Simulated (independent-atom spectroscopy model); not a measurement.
## X-ray reflectivity of BN / Si

Simulated: specular X-ray reflectivity by Parratt recursion with Névot-Croce roughness and Henke factors; no beam divergence or background; θ is the grazing angle of incidence, not 2θ. Photon energy 8047.8 eV; layers from the top.

```
layer  density (g/cm³)  thickness (nm)  roughness of its top (nm)
   BN             2.03              16                       0.66
   Si             2.33       substrate                       0.79
```

(θ (°), log₁₀ R): (0.100, 0.00), (0.150, 0.00), (0.200, -0.01), (0.250, -1.69), (0.300, -1.58), (0.350, -1.81), (0.400, -2.25), (0.450, -2.75), (0.500, -2.90), (0.550, -2.88), (0.600, -3.00), (0.650, -3.28), (0.700, -3.64), (0.750, -3.79), (0.800, -3.74), (0.850, -3.78), (0.900, -3.98), (0.950, -4.28), (1.000, -4.49), (1.050, -4.47), (1.100, -4.46), (1.150, -4.58), (1.200, -4.82), (1.250, -5.07), (1.300, -5.14), (1.350, -5.11), (1.400, -5.17), (1.450, -5.35), (1.500, -5.60), (1.550, -5.75), (1.600, -5.76), (1.650, -5.78), (1.700, -5.90), (1.750, -6.11), (1.800, -6.32), (1.850, -6.39), (1.900, -6.41), (1.950, -6.49), (2.000, -6.66), (2.050, -6.87)

The reflectivity stays below one half from 0.25° on. Away from its ends the grid shows 4 minima deeper than 0.02 in log₁₀ R, and log₁₀ R is -6.9 at 2.05°.
